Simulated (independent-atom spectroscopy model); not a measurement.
## X-ray reflectivity of MgO / Si

Model calculation of the specular X-ray reflectivity by Parratt recursion with Névot-Croce roughness and Henke factors; no beam divergence or background; θ is the grazing angle of incidence, not 2θ. Photon energy 8047.8 eV; layers from the top.

| layer | density (g/cm³) | thickness (nm) | roughness of its top (nm) |
| --- | --- | --- | --- |
| MgO | 3.56 | 1.82 | 0.61 |
| Si | 2.33 | substrate | 0.61 |

(θ (°), log₁₀ R): (0.100, -0.01), (0.150, -0.01), (0.200, -0.03), (0.250, -0.79), (0.300, -1.30), (0.350, -1.63), (0.400, -1.88), (0.450, -2.08), (0.500, -2.26), (0.550, -2.42), (0.600, -2.56), (0.650, -2.70), (0.700, -2.82), (0.750, -2.94), (0.800, -3.06), (0.850, -3.17), (0.900, -3.29), (0.950, -3.40), (1.000, -3.51), (1.050, -3.61), (1.100, -3.72), (1.150, -3.84), (1.200, -3.95), (1.250, -4.06), (1.300, -4.17), (1.350, -4.29), (1.400, -4.41), (1.450, -4.53), (1.500, -4.65), (1.550, -4.77), (1.600, -4.90), (1.650, -5.03), (1.700, -5.17), (1.750, -5.30), (1.800, -5.44), (1.850, -5.58), (1.900, -5.73), (1.950, -5.88), (2.000, -6.03), (2.050, -6.18), (2.100, -6.34), (2.150, -6.49), (2.200, -6.64), (2.250, -6.79), (2.300, -6.94), (2.350, -7.07), (2.400, -7.20), (2.450, -7.32), (2.500, -7.42), (2.550, -7.52), (2.600, -7.61), (2.650, -7.69), (2.700, -7.77), (2.750, -7.85), (2.800, -7.93), (2.850, -8.01), (2.900, -8.09), (2.950, -8.18), (3.000, -8.27), (3.050, -8.36)

The reflectivity stays below one half from 0.25° on. Away from its ends the grid shows no minima deeper than 0.02 in log₁₀ R, and log₁₀ R is -8.4 at 3.05°.
